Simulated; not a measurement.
Is this PdPtC4N4 stable against decomposition?

Theory: DFT PBE, scalar-relativistic, plane waves, PAW. Settings: cutoff 420 eV, Γ-centred meshes spaced at most about 0.3 Å⁻¹, and about 0.25 Å⁻¹ or finer for metals (2π included), Gaussian smearing. Cells run with spin keep no moment; the others have no spin polarisation.

Energies over the elements count from the elements' standard structures at the same level (N₂ as a molecule), with no fitted energy shifts.

All energies are static (0 K, no zero-point motion). Spin–orbit coupling, which can matter for Pt, is left out. The reference form of C is held partly by dispersion forces, which this level lacks.


The candidate was reached from: two interpenetrating cyanide-bridged diamond nets.

```yaml
crystal:
  lattice:
    - [6.02004, 0.00000, 0.00000]
    - [0.00000, 6.02004, 0.00000]
    - [0.00000, 0.00000, 6.02004]
  atoms:
    - { symbol: Pd, position: [0.50000, 0.50000, 0.50000] }
    - { symbol: Pt, position: [0.00000, 0.00000, 0.00000] }
    - { symbol: C, position: [0.18981, 0.18981, 0.18981] }
    - { symbol: C, position: [0.18981, 0.81019, 0.81019] }
    - { symbol: C, position: [0.81019, 0.18981, 0.81019] }
    - { symbol: C, position: [0.81019, 0.81019, 0.18981] }
    - { symbol: N, position: [0.30316, 0.30316, 0.30316] }
    - { symbol: N, position: [0.30316, 0.69684, 0.69684] }
    - { symbol: N, position: [0.69684, 0.30316, 0.69684] }
    - { symbol: N, position: [0.69684, 0.69684, 0.30316] }
```

Q: Into what would it decompose?

A: Its formation energy is 0.828 eV/atom. The lowest competing mixture at this composition is this:

```json
{"phase": "C", "space group": "-", "source": "element", "share of atoms": "0.4000", "ΔE_f (eV/atom)": "-0.0002"}
{"phase": "N₂ gas", "space group": "-", "source": "element", "share of atoms": "0.4000", "ΔE_f (eV/atom)": "0.000"}
{"phase": "PdPt", "space group": "R-3m (No. 166)", "source": "Materials Project", "share of atoms": "0.2000", "ΔE_f (eV/atom)": "-0.034"}
```

The lowest database cell of C (-0.0002) lies slightly below the reference, hence the non-zero entry.

The mixture lies at -0.007 eV/atom, and the candidate lies at least 0.83 eV/atom above it (0.84 eV/atom from unrounded values). The candidate matches no cell in the subsets of the Crystallography Open Database and the Materials Project at hand. Such a cell could exist only far from equilibrium. Shaken at random and relaxed again it fell by 262 meV/atom, so it probably isn't a firm minimum.
